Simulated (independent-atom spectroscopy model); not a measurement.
# X-ray reflectivity of Sn / Ga₂O₃ / MoSe₂ / Ir / Si

Calculated: specular X-ray reflectivity by Parratt recursion with Névot-Croce roughness and Henke factors; no beam divergence or background; θ is the grazing angle of incidence, not 2θ. Photon energy 17479.3 eV; layers from the top.

```
layer  density (g/cm³)  thickness (nm)  roughness of its top (nm)
   Sn             6.64            6.06                       0.97
Ga₂O₃             5.16            2.57                       0.67
MoSe₂             6.15            12.9                       0.16
   Ir            20.63              20                       0.45
   Si             2.33       substrate                       0.67
```

(θ (°), log₁₀ R): (0.060, -0.01), (0.070, -0.01), (0.080, -0.02), (0.090, -0.02), (0.100, -0.02), (0.110, -0.03), (0.120, -0.03), (0.130, -0.04), (0.140, -0.06), (0.150, -0.10), (0.160, -0.23), (0.170, -0.96), (0.180, -0.44), (0.190, -0.23), (0.200, -0.23), (0.210, -0.33), (0.220, -0.46), (0.230, -0.42), (0.240, -0.33), (0.250, -0.32), (0.260, -0.39), (0.270, -0.60), (0.280, -0.99), (0.290, -1.27), (0.300, -1.15), (0.310, -1.05), (0.320, -1.17), (0.330, -1.51), (0.340, -1.73), (0.350, -1.65), (0.360, -1.62), (0.370, -1.66), (0.380, -1.72), (0.390, -1.90), (0.400, -2.26), (0.410, -2.41), (0.420, -2.16), (0.430, -2.04), (0.440, -2.09), (0.450, -2.18), (0.460, -2.24), (0.470, -2.38), (0.480, -2.68), (0.490, -2.88), (0.500, -2.59), (0.510, -2.38), (0.520, -2.36), (0.530, -2.48), (0.540, -2.66), (0.550, -2.85), (0.560, -3.08), (0.570, -3.46), (0.580, -3.54), (0.590, -3.12), (0.600, -2.87), (0.610, -2.79), (0.620, -2.82), (0.630, -2.94), (0.640, -3.12), (0.650, -3.39)

The reflectivity stays below one half from 0.21° on. Away from its ends the grid shows 7 minima deeper than 0.02 in log₁₀ R, and log₁₀ R is -3.4 at 0.65°.
